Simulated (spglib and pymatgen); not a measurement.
**NbGa3 structure problem**

An unreduced description of a crystal follows.

```yaml
crystal:
  lattice:
    - [-3.79543, 3.79543, 0.00000]
    - [0.00000, 3.79543, 0.00000]
    - [1.89772, 1.89772, -4.36537]
  atoms:
    - { symbol: Ga, position: [0.91231, 0.90360, 0.43984] }
    - { symbol: Ga, position: [0.41231, 0.90360, 0.43984] }
    - { symbol: Ga, position: [0.66231, 0.90360, 0.93984] }
    - { symbol: Nb, position: [0.16231, 0.90360, 0.93984] }
```

Q: What is the symmetry of this crystal? Give space group, standard cell and sites.

A: Tetragonal, point group 4/mmm, Pearson symbol tI8; the primitive cell holds 4 atoms. Sites, in one of the equivalent choices of origin:

Space group I4/mmm (No. 139); a = b = 3.795 Å, c = 8.731 Å, α = β = γ = 90.00°

```tsv
atom	site	symmetry	x	y	z
Nb	2a	4/mmm	0.0000	0.0000	0.0000
Ga	2b	4/mmm	0.0000	0.0000	0.5000
Ga	4d	-4m2	0.0000	0.5000	0.2500
```

The structure is the DFT-relaxed one (GGA, GGA+U or r2SCAN) of Materials Project entry mp-1973. Worked out with spglib and pymatgen to 0.01 Å.
